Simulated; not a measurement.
Dy₅C and its competing phases

These are results of DFT PBE, scalar-relativistic, plane waves, PAW, and for the lanthanide a 4f-in-core norm-conserving potential, in the program, not measurements. All cells share a 630 eV cutoff and Γ-centred k meshes spaced about 0.3 Å⁻¹ or finer (0.25 for metals, 2π included). No spin polarisation.

Formation energies are uncorrected and refer to the elements' standard structures at the same level.

Temperature and zero-point effects are left out. The reference form of C is held partly by dispersion forces, which this level lacks.

The competitors are the elements and 4 reference phases of this chemical system (from databases or known types: Dy2C, Dy2C3, Dy3C4, Dy4C5), relaxed at the same level; other known phases may be missing.

The candidate was reached from: a relaxed cell, shaken at random and relaxed again.

```cif
data_structure
_symmetry_space_group_name_H-M 'I4/m'
_symmetry_Int_Tables_number 87
_cell_length_a 8.1127
_cell_length_b 8.1127
_cell_length_c 5.0081
_cell_angle_alpha 90.000
_cell_angle_beta 90.000
_cell_angle_gamma 90.000
_cell_volume 329.61
loop_
_atom_site_label
_atom_site_type_symbol
_atom_site_symmetry_multiplicity
_atom_site_Wyckoff_symbol
_atom_site_fract_x
_atom_site_fract_y
_atom_site_fract_z
_atom_site_occupancy
Dy1 Dy 8 h 0.78527 0.58467 0.50000 1
Dy2 Dy 2 b 0.00000 0.00000 0.50000 1
C1 C 2 a 0.00000 0.00000 0.00000 1
```

Task: Into what would it decompose?

Result: Its formation energy is -0.078 eV/atom. The lowest competing mixture at this composition is this:

```json
{"phase": "Dy", "space group": "-", "source": "element", "share of atoms": "0.5000", "ΔE_f (eV/atom)": "0.000"}
{"phase": "Dy2C", "space group": "R-3m (No. 166)", "source": "Materials Project", "share of atoms": "0.5000", "ΔE_f (eV/atom)": "-0.283"}
```

The mixture lies at -0.141 eV/atom, and the candidate lies 63 meV/atom above it. The candidate matches no cell in the subsets of the Crystallography Open Database and the Materials Project at hand. It is metastable at best. Phonons aren't part of this comparison.

The lanthanide is trivalent by construction, without f bands, f moments or other valences. The reference runs of the other elements, and any phases without the lanthanide, used 420 eV, which shifts energies against them by under 10 meV/atom. The lanthanide's reference is the lowest of its hcp, dhcp and fcc cells.
